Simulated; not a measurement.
A: SiC (zinc blende), a = 4.3566 Å, b = 4.3566 Å, c = 4.3566 Å, α = 90.00°, β = 90.00°, γ = 90.00°
B: CdTe (zinc blende), a = b = c = 6.5581 Å, α = β = γ = 90.00°
C: GaSb (zinc blende), a = b = c = 6.134 Å, α = β = γ = 90.00°
D: Ta (bcc, W type), a = 3.305 Å, b = 3.305 Å, c = 3.305 Å, α = 90.00°, β = 90.00°, γ = 90.00°
E: AlP (zinc blende), a = 5.4783 Å, b = 5.4783 Å, c = 5.4783 Å, α = 90.00°, β = 90.00°, γ = 90.00°

Scan: energy over volume and axial ratio (atoms clamped). One method and one kind of scan serve all of them; meshes and ranges differ. All were relaxed with their symmetry unable to fall. Spin-orbit coupling is left out. Ta is run without spin polarisation. The PAW data are the program's earlier set.

Q: Rank these by shear modulus C′ = (C11 − C12)/2 (fitted) (highest first), as r2SCAN (plane waves to 500 eV, PAW, scalar-relativistic) gives it.

A: A (140 GPa), D (62 GPa), E (35 GPa), C (25 GPa), B (8 GPa)

(A scan under strain: stresses follow from slopes of the energy per volume, elastic moduli from its curvatures.)
